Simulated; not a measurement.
A run. Input:

Input:
```yaml
crystal:
  lattice:
    - [1.5700492975, 0.9064683845, 7.6068278438]
    - [-1.5700492975, 0.9064683845, 7.6068278438]
    - [0.0, -1.8129367691, 7.6068278438]
  atoms:
    - { symbol: Mg, position: [0.0, 0.0, 0.0] }
    - { symbol: Mg, position: [0.2220350236, 0.2220350236, 0.2220350236] }
    - { symbol: Mg, position: [0.7779649764, 0.7779649764, 0.7779649764] }
kpoints:
  mp_grid: { grid: [15, 15, 15] }
hamiltonian:
  xc: lda
  pseudopotentials: { paw: { folder: ./paw }, kind: paw }
scf:
  occupations: { method: fermi_dirac, width: 0.1 }
phonons:
  method: dfpt
  response_accuracy: low
  eigenvectors: true
  rigid_motions: translations
```

Output (shortened):

```
Pseudopotential: Mg, paw, valence charge 10
Functional definition: SPW92
Crystal: 3 atoms, lattice volume = 64.956 Å³
Basis set: ecut = 420 eV, 1267 PW (Γ), exchange–correlation on 108×108×108 points (8 copies of the dense FFT grid, shifted against one another)
Bands: 19, of which v1, the nominal top of the filled ones, is band 15 counted from 1 (14 counted from 0)
Symmetry: 12 space group operations
k-points: 904 of 3375 (irreducible under 2 space group operations, time reversal used)
SCF iter   1: F=—  HF=-5704.897665 eV  |F-HF|=—  |Δ(HF+E_count)|=         —  Δρ=1.48e-2  dr2=1.58e-1  ethr=3.10e-3  ⟨swp⟩=5.1  Hψ=75182  notcnv=0
preconditioner: auto → Kerker (q_TF=auto, 2.399 Å⁻¹)
SCF iter   2: F=—  HF=-5704.853564 eV  |F-HF|=—  |Δ(HF+E_count)|=   4.41e-2  Δρ=9.33e-3  dr2=7.29e-2  ethr=5.28e-4  ⟨swp⟩=2.0  Hψ=26736  notcnv=0
SCF iter   3: F=—  HF=-5704.824326 eV  |F-HF|=—  |Δ(HF+E_count)|=   2.92e-2  Δρ=1.98e-3  dr2=3.29e-3  ethr=2.43e-4  ⟨swp⟩=2.8  Hψ=27018  notcnv=0
SCF iter   4: F=—  HF=-5704.823511 eV  |F-HF|=—  |Δ(HF+E_count)|=   8.15e-4  Δρ=4.20e-4  dr2=5.14e-5  ethr=1.10e-5  ⟨swp⟩=2.6  Hψ=28480  notcnv=0
SCF iter   5: F=—  HF=-5704.823514 eV  |F-HF|=—  |Δ(HF+E_count)|=   3.78e-6  Δρ=4.29e-5  dr2=1.44e-6  ethr=1.71e-7  ⟨swp⟩=1.0  Hψ=17194  notcnv=0
SCF iter   6: F=—  HF=-5704.823511 eV  |F-HF|=—  |Δ(HF+E_count)|=   3.11e-6  Δρ=9.02e-6  dr2=7.11e-8  ethr=4.79e-9  ⟨swp⟩=1.1  Hψ=17312  notcnv=0
SCF iter   7: F=—  HF=-5704.823511 eV  |F-HF|=—  |Δ(HF+E_count)|=  4.77e-10  Δρ=1.51e-6  dr2=1.03e-9  ethr=2.37e-10  ⟨swp⟩=1.8  Hψ=18571  notcnv=0
SCF iter   8: F=—  HF=-5704.823511 eV  |F-HF|=—  |Δ(HF+E_count)|=  9.19e-11  Δρ=4.73e-7  dr2=1.10e-10  ethr=3.42e-12  ⟨swp⟩=2.0  Hψ=29104  notcnv=0
SCF iter  10: F=-5704.823511 eV  HF=-5704.823511 eV  |F-HF|=9.09e-13  |Δ(HF+E_count)|=    0.00e0  Δρ=2.55e-8  dr2=5.59e-13  ethr=1.00e-12  ⟨swp⟩=5.0  Hψ=65023  notcnv=0
SCF 1 converged in 10 iterations: F = -5704.823511 eV  dr2 = 5.59e-13
DFPT response loops at Γ: preconditioner auto → Kerker (q_TF=auto, 2.399 Å⁻¹) (partly filled bands, converged f_vac=0.000) …
SCF converged after 10 iterations
Free energy (F): -5704.823511 eV
Harris-Foulkes:  -5704.823511 eV  (|F-HF|=9.09e-13)
Internal energy: -5704.784769 eV  (E = F + TS)
E sigma→0 (E₀):  -5704.804140 eV
Entropy (-TS):   -0.038742 eV (-12.914 meV/atom)
Fermi energy:    5.887588 eV
--- Per-component energies (eV) ---
  E_band       = -1059.680631
  E_kinetic    = 209.766651
  E_local      = -5071.196412  (includes V_loc(G=0)·N_el)
  E_nonlocal   = 588.178959
  E_hartree    = 1724.199132
  E_xc         = -78.001662
  E_vxc        = -101.329767  (∫ρ·V_xc dr)
  E_paw        = -840.012720  (= ΣΔE_a)
  E_vpaw       = -133.497930  (= ΣTr[D̂ρ^β])
  E_aug_tail   = -0.000400  (compensation charges beyond the density's cutoff)
  E_ewald      = -2238.169756
  E_core_change = 0.451438  (= ΣΔE_core)
  E_smearing   = -0.038742  (= −TS)
  E_closure    =  0.000000  (closes the sum)
  Σ components = -5704.823511   (vs F -5704.823511, Δ=0.00e0)
  [band-id]    e_kinetic+e_local+e_nonlocal+2·e_hartree+e_vxc+e_vpaw+e_augmentation_tail = -1059.680634   (vs E_band -1059.680631, Δ=-3.74e-6)
--- Band table (eV; the first three rows and the last of 904) ---
  k-point 0: bands = ["-69.3568", "-69.3542", "-69.3502", "-36.7957", "-36.7919", "-36.7680", "-36.7680", "-36.7659", "-36.7659", "-36.7617", "-36.7604", "-36.7604", "-1.2688", "1.2983", "1.3095", "8.6709", "8.6736", "17.2741", "17.2741"]
  k-point 1: bands = ["-69.3567", "-69.3541", "-69.3501", "-36.7956", "-36.7915", "-36.7691", "-36.7684", "-36.7670", "-36.7662", "-36.7621", "-36.7616", "-36.7607", "-1.1766", "1.2805", "1.5055", "8.5409", "8.9617", "15.5118", "16.2760"]
  k-point 2: bands = ["-69.3563", "-69.3539", "-69.3498", "-36.7953", "-36.7909", "-36.7722", "-36.7701", "-36.7695", "-36.7672", "-36.7654", "-36.7626", "-36.7614", "-0.9007", "1.4358", "1.8838", "8.5647", "9.4028", "13.4168", "14.3300"]
  k-point 903: bands = ["-69.3563", "-69.3546", "-69.3499", "-36.8038", "-36.7746", "-36.7716", "-36.7699", "-36.7691", "-36.7652", "-36.7650", "-36.7618", "-36.7611", "-0.5570", "-0.4971", "4.2596", "4.7803", "13.7848", "14.0160", "15.4632"]
--- Phonons (Γ-DFPT): 4 representative perturbations + reference, on 904 of 3375 k-points (Σ response iterations 10) ---
  ASR residual: 4.749e-5 → 0.000e0 eV/Å²; symmetrization residual: 6.103e-6 eV/Å²
  ASR residual per site (eV/Å²): 4.75e-5 2.83e-5 2.83e-5
  Γ frequencies (cm⁻¹): 0.00 0.00 0.00 113.25 113.25 114.75 114.75 221.96 225.48
  non-analytic LO–TO correction: not included (Born effective charges unavailable; polar crystals: no LO–TO splitting at Γ)
```

Cost: about 10 core-minutes (a rough figure) on shared cores.

Space group R-3m (9R (Sm type)). The workflow started from a Materials Project entry (that database holds measured and hypothetical structures alike); the Crystallography Open Database copy checked does not list it. It is not the phase usual at ambient conditions (space group No. 194). The cell was relaxed with LDA under the symmetry of its start; its stability against distortions is not shown here. As this level gives no gap, phonon frequencies hold no LO–TO term and depend on the k-mesh and smearing (Fermi–Dirac, 0.1 eV here).

Potentials: the earlier of the program's two PAW sets. The files were generated under PBE; for other functionals the program regenerates the frozen cores, and for LDA and PBEsol the local potential too.

The program is a plane-wave DFT code.
